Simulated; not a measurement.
## TaRh₃: hydrostatic pressure series

Method: DFT PBEsol, scalar-relativistic, plane waves, PAW. Settings: 420 eV cutoff, 12×12×12 k-mesh, Gaussian smearing of 0.10 eV, no spin polarisation.

Starting point, cell and atoms relaxed:

```yaml
crystal:
  lattice:
    - [3.84592, 0.00000, 0.00000]
    - [0.00000, 3.84592, 0.00000]
    - [0.00000, 0.00000, 3.84592]
  atoms:
    - { symbol: Ta, position: [0.00000, 0.00000, 0.00000] }
    - { symbol: Rh, position: [0.00000, 0.50000, 0.50000] }
    - { symbol: Rh, position: [0.50000, 0.00000, 0.50000] }
    - { symbol: Rh, position: [0.50000, 0.50000, 0.00000] }
```

Cell and atoms are relaxed at each pressure within the symmetry of the start, at zero temperature, so transitions that lower the symmetry aren't seen. The k-mesh given is that at zero pressure and may differ at others. a, b and c are the lengths of the cell vectors above.

Spin–orbit coupling is left out, which can shift energies with elements as heavy as these.

| P (GPa) | V (Å³/atom) | V/V0 | a (Å) | b (Å) | c (Å) |
| --- | --- | --- | --- | --- | --- |
| -1 | 14.27 | 1.004 | 3.850 | 3.850 | 3.850 |
| 0 | 14.22 | 1.000 | 3.846 | 3.846 | 3.846 |
| 1 | 14.17 | 0.997 | 3.842 | 3.842 | 3.842 |
| 4 | 14.03 | 0.987 | 3.829 | 3.829 | 3.829 |
| 12 | 13.70 | 0.963 | 3.798 | 3.798 | 3.798 |
| 25 | 13.23 | 0.931 | 3.755 | 3.755 | 3.755 |
| 50 | 12.53 | 0.881 | 3.687 | 3.687 | 3.687 |
| 90 | 11.71 | 0.823 | 3.604 | 3.604 | 3.604 |

Question: What bulk modulus and pressure derivative fit these points?

Answer: A third-order Birch–Murnaghan fit gives B0 = 294 GPa and B0' = 4.6.

Timing: 8 of the runs behind this (inputs of 4 atoms) took 20 to 41 s of wall time each (median 34 s), on one thread of Arm Neoverse V2. For example: PBEsol cell relaxation, 41 s. Launch command of the longest: `dft run input.yaml --threads 1 --pin off --max-ram 3072MiB --backend cpu --events-out ev --progress --plain --runs-dir out`. The hosts were shared with other jobs. The program was a development build.
